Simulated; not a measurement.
**Calculated with an electronic-structure code: KBiO2, vacancy hop by nudged elastic band**

Input:

```yaml
crystal:
  lattice:
    - [3.915017, 3.951036, 0.0]
    - [3.915017, -3.951036, 0.0]
    - [6.837242, 0.0, -9.80095]
  atoms:
    - { symbol: O, position: [0.54684246, 0.90559486, 0.3593102] }
    - { symbol: O, position: [0.09273412, 0.46468066, 0.38697171] }
    - { symbol: O, position: [0.46330246, 0.08896077, 0.13982709] }
    - { symbol: O, position: [0.90533187, 0.53559596, 0.11480181] }
    - { symbol: Bi, position: [0.14903116, 0.85581258, 0.37203533] }
    - { symbol: Bi, position: [0.84841812, 0.15172799, 0.12640001] }
    - { symbol: K, position: [0.61195053, 0.37787605, 0.3789973] }
    - { symbol: K, position: [0.38138925, 0.62002714, 0.12712899] }
    - { symbol: O, position: [0.53379427, 0.90400957, 0.86650754] }
    - { symbol: O, position: [0.08559293, 0.45074727, 0.89486069] }
    - { symbol: O, position: [0.45959728, 0.09725316, 0.63811154] }
    - { symbol: Bi, position: [0.14521988, 0.84909605, 0.87615818] }
    - { symbol: Bi, position: [0.85901948, 0.1485262, 0.62410016] }
    - { symbol: K, position: [0.61027026, 0.38889772, 0.87788365] }
    - { symbol: K, position: [0.37606082, 0.61215164, 0.62685337] }
kpoints:
  mp_grid: { grid: [3, 3, 2] }
magnetization:
  spin_polarized: false
scf:
  occupations: { method: gaussian, width: 0.1 }
hamiltonian:
  pseudopotentials: { kind: paw }
  xc: pbe
basis:
  ecutwfc: 420
neb:
  images: 5
  relax_end_points: true
  climbing: true
  f_tol: 0.1
  max_iterations: 40
  order_check: false
  final_atoms:
    - { symbol: O, position: [0.54684246, 0.90559486, 0.3593102] }
    - { symbol: O, position: [0.09273412, 0.46468066, 0.38697171] }
    - { symbol: O, position: [0.46330246, 0.08896077, 0.13982709] }
    - { symbol: O, position: [0.90533187, 0.53559596, 0.11480181] }
    - { symbol: Bi, position: [0.14903116, 0.85581258, 0.37203533] }
    - { symbol: Bi, position: [0.84841812, 0.15172799, 0.12640001] }
    - { symbol: K, position: [0.61195053, 0.37787605, 0.3789973] }
    - { symbol: K, position: [0.38138925, 0.62002714, 0.12712899] }
    - { symbol: O, position: [0.53379427, 0.90400957, 0.86650754] }
    - { symbol: O, position: [0.08559293, 0.45074727, 0.89486069] }
    - { symbol: O, position: [0.90604654, 0.53625371, 0.61465171] }
    - { symbol: Bi, position: [0.14521988, 0.84909605, 0.87615818] }
    - { symbol: Bi, position: [0.85901948, 0.1485262, 0.62410016] }
    - { symbol: K, position: [0.61027026, 0.38889772, 0.87788365] }
    - { symbol: K, position: [0.37606082, 0.61215164, 0.62685337] }
```

Run with:

```bash
dft run input.yaml --threads 4 --pin off --max-ram 8192MiB --backend cpu --events-out ev --progress --plain --runs-dir out
```

Origin of the cell: a database entry, scaled a little.

The cell is 1×1×2 cells of KBiO2 with one O taken out; atom 11 (O) hops into the empty site, 3.31 Å away before the end points are relaxed. All atoms were shaken by about 0.02 Å first.

Output (shortened):

```
Warning: neb: disabling space-group detection — the band's intermediate images generally break the endpoint symmetry, so no spatial operation reduces the k-mesh or symmetrises the density, ex […]
Pseudopotentials: kind: paw
Pseudopotential: O, paw, valence charge 6, recommended cutoff 420 eV (normal), O.paw
Pseudopotential: Bi, paw, valence charge 15, recommended cutoff 420 eV (normal), Bi.paw
Pseudopotential: K, paw, valence charge 9, recommended cutoff 420 eV (normal), K.paw
Functional definition: PBE
  exchange = pbe_x(kappa = kappa, mu = beta*pi^2/3)
  correlation = pbe_c(beta = beta)
parallel-image band execution: 4 concurrent image workers
NEB image 0
Crystal: 15 atoms, lattice volume = 303.210 Å³
Basis set: ecut = 420 eV, 5935 PW (Γ), exchange–correlation on 80×80×160 points (8 copies of the dense FFT grid, shifted against one another)
[… 9 lines left out …]
Initial density: superposition of atomic densities (neutral atoms: chi_scale 0, normalization atom), corrected by the library's trained network
Functional: x = pbe(κ = 0.804, μ = 0.219515), c = pbe(β = 0.066725)
SCF iter   1: F=—  HF=-59709.503680 eV  Δρ=4.76e-3  dr2=1.84e-1  defer=10
SCF iter   2: F=—  HF=-59709.478957 eV  Δρ=3.67e-3  dr2=3.94e-2  defer=47
SCF iter   3: F=—  HF=-59709.474146 eV  Δρ=1.34e-3  dr2=7.87e-3  defer=47
[… 4 lines left out …]
SCF iter   8: F=—  HF=-59709.473356 eV  Δρ=1.77e-5  dr2=1.15e-6  defer=23
SCF iter   9: F=—  HF=-59709.473356 eV  Δρ=7.32e-6  dr2=1.58e-7  defer=23
SCF iter  10: F=-59709.473356 eV  HF=-59709.473356 eV  Δρ=2.70e-6  dr2=1.93e-8
NEB iter   1: max|band force component| = 4.569e1 eV/Å  barrier→ = 8.8018 eV  barrier← = 8.8020 eV  Δτ_max = 0.2000 Å  (73 SCF iters)
NEB iter   2: max|band force component| = 5.585e0 eV/Å  barrier→ = 1.1753 eV  barrier← = 1.1755 eV  Δτ_max = 0.2000 Å  (60 SCF iters)
NEB iter   3: max|band force component| = 3.588e0 eV/Å  barrier→ = 0.8196 eV  barrier← = 0.8197 eV  Δτ_max = 0.1373 Å  (56 SCF iters)
NEB iter   4: max|band force component| = 1.483e0 eV/Å  barrier→ = 0.5825 eV  barrier← = 0.5827 eV  Δτ_max = 0.0519 Å  (51 SCF iters)
NEB iter   5: max|band force component| = 7.314e-1 eV/Å  barrier→ = 0.5451 eV  barrier← = 0.5453 eV  Δτ_max = 0.0381 Å  (45 SCF iters)
NEB iter   6: max|band force component| = 2.100e-1 eV/Å  barrier→ = 0.5284 eV  barrier← = 0.5286 eV  CI = image 3  Δτ_max = 0.0192 Å  (45 SCF iters)
NEB iter   7: max|band force component| = 1.142e-1 eV/Å  barrier→ = 0.5259 eV  barrier← = 0.5261 eV  CI = image 3  Δτ_max = 0.0178 Å  (41 SCF iters)
NEB iter   8: max|band force component| = 6.775e-2 eV/Å  barrier→ = 0.5254 eV  barrier← = 0.5256 eV  CI = image 3  Δτ_max = 0.0000 Å  (37 SCF iters)
--- NEB band (7 images, 8 band iterations, 408 SCF iterations, 143 more in tests of the images' electronic states and relaxations of end points) ---
  forward barrier  = 0.525418 eV
  backward barrier = 0.525603 eV
  lagrangian_above_aufbau_ev (what the smearing adds, to first order; not taken off the barriers): saddle image -0.000014 eV, end points -0.000011 and -0.000010 eV
  climbing image's point = of an order that was not read
  energies are F+E_penalty+E_count in eV, relative to image 0
  image     s (Å)  Δ vs image 0  max|band force component| (eV/Å)
      0    0.0000      0.000000                                 —
      1    0.6988      0.149653                          6.763e-2
      2    1.3975      0.409822                          6.145e-2
  *   3    2.0961      0.525418                          3.474e-2
      4    2.7932      0.411617                          6.119e-2
      5    3.4903      0.152441                          6.775e-2
      6    4.1876     -0.000184                                 —
```

The converged band:

| image | path over all atoms (Å) | ΔF (eV) | O x | y | z (Å) |
| --- | --- | --- | --- | --- | --- |
| 0 | 0.00 | 0.000 | 6.47 | 1.44 | -6.27 |
| 1 | 0.70 | 0.150 | 6.97 | 1.27 | -6.26 |
| 2 | 1.40 | 0.410 | 7.56 | 1.17 | -6.19 |
| 3 | 2.10 | 0.525 | 8.19 | 1.15 | -6.14 |
| 4 | 2.79 | 0.412 | 8.81 | 1.17 | -6.09 |
| 5 | 3.49 | 0.152 | 9.40 | 1.27 | -6.03 |
| 6 | 4.19 | 0.000 | 9.90 | 1.45 | -6.02 |

Relaxed start, forces in eV/Å:

```xyz
15
Lattice="3.915 3.951 0.000 3.915 -3.951 0.000 6.837 0.000 -9.801" Properties=species:S:1:pos:R:3:forces:R:3 pbc="T T T" image=0
O     8.255   -1.549   -3.535   -0.005   -0.003   -0.004
O     5.090   -1.644   -4.011    0.004   -0.002    0.007
O     3.171    1.344   -1.259   -0.001    0.015   -0.002
O     6.426    1.418   -1.155   -0.011    0.001   -0.008
Bi    6.677   -2.985   -3.574   -0.005    0.002   -0.016
Bi    4.780    2.741   -1.218    0.010   -0.003    0.004
K     6.589    0.825   -3.716    0.002   -0.006    0.002
K     4.822   -0.949   -1.310    0.007   -0.001   -0.003
O    11.309   -1.170   -8.566    0.005    0.001    0.019
O     8.139   -1.387   -8.605   -0.014   -0.001    0.004
O     6.468    1.443   -6.266    0.010    0.009    0.008
Bi    9.823   -2.676   -8.575    0.002   -0.014   -0.017
Bi    8.051    2.923   -6.242   -0.001    0.004    0.004
K     9.752    1.003   -8.539   -0.001    0.002    0.000
K     8.155   -0.847   -6.053   -0.002   -0.004    0.002
```

Highest image (3), forces in eV/Å:

```xyz
15
Lattice="3.915 3.951 0.000 3.915 -3.951 0.000 6.837 0.000 -9.801" Properties=species:S:1:pos:R:3:forces:R:3 pbc="T T T" image=3
O     8.363   -1.672   -3.539   -0.008    0.002    0.005
O     5.338   -1.185   -3.938    0.000    0.005   -0.006
O     3.073    1.431   -1.268    0.004    0.012    0.008
O     6.468    1.430   -1.213   -0.004    0.013   -0.008
Bi    6.576   -2.828   -3.508    0.004    0.009   -0.013
Bi    4.771    2.745   -1.240   -0.001   -0.035   -0.001
K     6.832    0.991   -3.821    0.005    0.000   -0.004
K     4.771   -0.818   -1.240    0.000    0.003    0.000
O    11.039   -1.183   -8.344    0.000    0.005    0.007
O     8.015   -1.672   -8.742    0.008    0.002   -0.005
O     8.187    1.147   -6.142   -0.001    0.015    0.000
Bi    9.802   -2.828   -8.773   -0.003    0.009    0.011
Bi    8.189    3.175   -6.141   -0.001   -0.027    0.001
K     9.546    0.992   -8.461   -0.005   -0.001    0.003
K     8.189   -1.220   -6.141    0.000   -0.014    0.000
```

Relaxed end, forces in eV/Å:

```xyz
15
Lattice="3.915 3.951 0.000 3.915 -3.951 0.000 6.837 0.000 -9.801" Properties=species:S:1:pos:R:3:forces:R:3 pbc="T T T" image=6
O     8.242   -1.387   -3.676    0.000    0.000   -0.001
O     5.071   -1.165   -3.720    0.002    0.001   -0.001
O     3.116    1.418   -1.325   -0.004   -0.002   -0.003
O     6.372    1.352   -1.220   -0.005    0.007   -0.006
Bi    6.554   -2.674   -3.704   -0.006   -0.002   -0.002
Bi    4.760    2.744   -1.261    0.013   -0.002    0.005
K     6.629    1.009   -3.742   -0.001   -0.003    0.001
K     4.720   -0.945   -1.172   -0.008   -0.003    0.008
O    11.288   -1.644   -8.269   -0.001    0.001   -0.003
O     8.122   -1.551   -8.744    0.002   -0.002    0.003
O     9.905    1.445   -6.019   -0.001    0.002   -0.001
Bi    9.701   -2.985   -8.704    0.003    0.005   -0.006
Bi    8.326    2.928   -6.044    0.003   -0.002    0.008
K     9.786    0.821   -8.566    0.002    0.001   -0.002
K     8.223   -0.847   -6.228   -0.001   -0.001    0.000
```

Barrier of this path: 0.53 eV forwards, 0.53 eV backwards, after 8 band iterations.

Caveats: no spin-orbit coupling, though heavy elements are present; the k mesh is coarse if the cell is a metal; a small cell with a neutral vacancy and no spin, whose shape can make like sites unlike; the cell is held at a rescaled volume, and strain moves barriers; the hop was drawn among near neighbours and need not be the easiest path; few images and a loose tolerance, and neither the top nor the ends were tested for their order.

It ran for 4 min on 4 threads of Intel(R) Xeon(R) 6975P-C (Granite Rapids) (shared host), peak memory 1.9 GiB, from the program's own first density.
